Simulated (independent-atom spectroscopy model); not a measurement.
**X-ray reflectivity of Pd / CaF₂ / GaAs**

Simulated: specular X-ray reflectivity by Parratt recursion with Névot-Croce roughness and Henke factors; no beam divergence or background; θ is the grazing angle of incidence, not 2θ. Photon energy 8047.8 eV; layers from the top.

```
layer  density (g/cm³)  thickness (nm)  roughness of its top (nm)
   Pd            11.53            1.63                       0.19
 CaF₂             2.87            22.8                       0.21
 GaAs             5.32       substrate                        0.6
```

| θ (°) | log₁₀ R |
| --- | --- |
| 0.09 | -0.02 |
| 0.13 | -0.03 |
| 0.17 | -0.04 |
| 0.21 | -0.07 |
| 0.25 | -0.15 |
| 0.29 | -0.22 |
| 0.33 | -0.83 |
| 0.37 | -1.17 |
| 0.41 | -0.92 |
| 0.45 | -1.13 |
| 0.49 | -1.49 |
| 0.53 | -1.42 |
| 0.57 | -1.35 |
| 0.61 | -1.50 |
| 0.65 | -1.73 |
| 0.69 | -1.74 |
| 0.73 | -1.68 |
| 0.77 | -1.75 |
| 0.81 | -1.93 |
| 0.85 | -2.01 |
| 0.89 | -1.96 |
| 0.93 | -1.98 |
| 0.97 | -2.10 |
| 1.01 | -2.23 |
| 1.05 | -2.23 |
| 1.09 | -2.22 |
| 1.13 | -2.29 |
| 1.17 | -2.41 |
| 1.21 | -2.48 |
| 1.25 | -2.46 |
| 1.29 | -2.49 |
| 1.33 | -2.59 |
| 1.37 | -2.69 |
| 1.41 | -2.72 |
| 1.45 | -2.72 |
| 1.49 | -2.78 |
| 1.53 | -2.89 |
| 1.57 | -2.96 |
| 1.61 | -2.97 |
| 1.65 | -3.00 |

The reflectivity stays below one half from 0.33° on. Away from its ends the grid shows 4 minima deeper than 0.02 in log₁₀ R, and log₁₀ R is -3.0 at 1.65°.
